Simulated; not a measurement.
An input:

Input:
```yaml
crystal:
  lattice:
    - [3.7126912524, 0.0, 0.0]
    - [-1.8563456262, 3.215284941, 0.0]
    - [0.0, 0.0, 31.3815106681]
  atoms:
    - { symbol: Ga, position: [0.3333333333, 0.6666666667, 0.2122721471] }
    - { symbol: Ga, position: [0.6666666667, 0.3333333333, 0.7122721471] }
    - { symbol: Ga, position: [0.0, 0.0, 0.5395846232] }
    - { symbol: Ga, position: [0.0, 0.0, 0.0395846232] }
    - { symbol: Ga, position: [0.3333333333, 0.6666666667, 0.2888786401] }
    - { symbol: Ga, position: [0.6666666667, 0.3333333333, 0.7888786401] }
    - { symbol: Ga, position: [0.0, 0.0, 0.9629833879] }
    - { symbol: Ga, position: [0.0, 0.0, 0.4629833879] }
    - { symbol: Se, position: [0.0, 0.0, 0.67528025] }
    - { symbol: Se, position: [0.0, 0.0, 0.17528025] }
    - { symbol: Se, position: [0.6666666667, 0.3333333333, 0.9259599278] }
    - { symbol: Se, position: [0.3333333333, 0.6666666667, 0.4259599278] }
    - { symbol: Se, position: [0.6666666667, 0.3333333333, 0.0766231686] }
    - { symbol: Se, position: [0.3333333333, 0.6666666667, 0.5766231686] }
    - { symbol: Se, position: [0.0, 0.0, 0.3259178554] }
    - { symbol: Se, position: [0.0, 0.0, 0.8259178554] }
kpoints:
  mp_grid: { grid: [5, 5, 1] }
hamiltonian:
  xc: hse06
  pseudopotentials: { kind: paw }
scf:
  n_extra_bands: 16
  occupations: { method: fixed }
output:
  eigenvalues: true
  eigenstates:
    e_range: [-9.0, 9.2]
    kpoints:
      - [0.0, 0.0, 0.0]  # VBM
      - [0.0, 0.0, 0.0]  # CBM
```

How many symmetry operations and irreducible k-points will the run report?

12 operations, 5 of 25 k-points.

With a cutoff of 420 eV, how many plane waves at Γ?

7365.

It took roughly 13 core-minutes on shared server cores.

The points marked VBM and CBM come from a semilocal run.

Space group P6_3mc. The workflow started from a Materials Project entry (that database holds measured and hypothetical structures alike); the Crystallography Open Database files this formula in space group No. 186, but the cells were not matched. It is not the phase usual at ambient conditions (space group No. 194). The LDA relaxation kept the symmetry of its start; its stability against distortions is not shown here. A crystal of weakly bound layers computed without a dispersion correction: the cell and the soft elastic constants depend strongly on that.

Potentials: the later of the program's two PAW sets.

The program is a plane-wave DFT code.
